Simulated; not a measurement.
Data:

BaHI:
Space group P4/nmm, origin choice 1 (No. 129); a = 4.740 Å, b = 4.740 Å, c = 7.819 Å, α = 90.00°, β = 90.00°, γ = 90.00°

```csv
atom,site,symmetry,x,y,z
Ba,2c,4mm,0.0000,0.5000,0.1720
H,2a,-4m2,0.0000,0.0000,0.0000
I,2c,4mm,0.5000,0.0000,0.3395
```

This is the r²SCAN-relaxed structure.

Problem. All from r²SCAN in a plane-wave PAW code, unless another level is named. Give the static dielectric constant ε0 (ions relaxed, cell fixed).

Solution. 8.88 (xx = yy), 11.1 (zz).

Problem. And the Bader charges?

Solution. Ba +1.48, H -0.72, I -0.76 e.

Problem. Give the Born charges (a third of the trace).

Solution. Ba +2.48, H -1.14, I -1.34 e.

Problem. Predict the electronic dielectric constant ε∞ (DFPT).

Solution. 4.16 (xx = yy), 4.13 (zz).

The first step of the workflow began from a Materials Project structure, measured or hypothetical; the Crystallography Open Database files this formula in space group No. 129, but the cells were not matched. Whether it is the stable phase at ambient conditions was not checked. The r²SCAN relaxation kept the symmetry of its start; of distortions, only those at the zone centre were tested. Spin–orbit coupling is left out wherever it is not named.

Potentials: the later of the program's two PAW sets.
